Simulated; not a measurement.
BaTiO3:
Space group Amm2 (No. 38); a = 3.9232 Å, b = 5.5879 Å, c = 5.5982 Å, α = β = γ = 90.00°

| atom | site | symmetry | x | y | z |
|---|---|---|---|---|---|
| Ba | 2a | mm2 | 0.0000 | 0.0000 | 0.9983 |
| Ti | 2b | mm2 | 0.5000 | 0.5000 | 0.9881 |
| O | 4e | m.. | 0.5000 | 0.2471 | 0.2618 |
| O | 2a | mm2 | 0.0000 | 0.0000 | 0.5101 |
(The calculation used a cell of 5 atoms; values per cell refer to that cell.)

Relaxed with LDA.

Question: Decompose the optical modes at the zone centre into irreducible representations, and say which are infrared and Raman allowed.

Answer: Point group mm2: Γ_opt = 4A1 + A2 + 3B1 + 4B2. Infrared: A1, B1, B2. Raman: A1, A2, B1, B2.

Question: Assign frequencies (DFPT, the unnamed program at the LDA level (PAW); without the LO–TO term).

Answer: B1 69i, B2 170, A1 177, B1 179, B2 199, A1 238, B2 284, A2 290, A1 297, B1 482, B2 485, A1 511 cm⁻¹.

Subscripts of B labels follow the axes of the standard setting.

This is a known low-temperature phase of the composition, computed here at zero pressure and temperature. The LDA relaxation kept the symmetry of its start. At this level the phase is dynamically unstable (imaginary phonons). No spin polarisation was allowed. Scalar-relativistic: spin–orbit coupling is off unless named, which matters more the heavier the elements.

Potentials: the later of the program's two PAW sets.
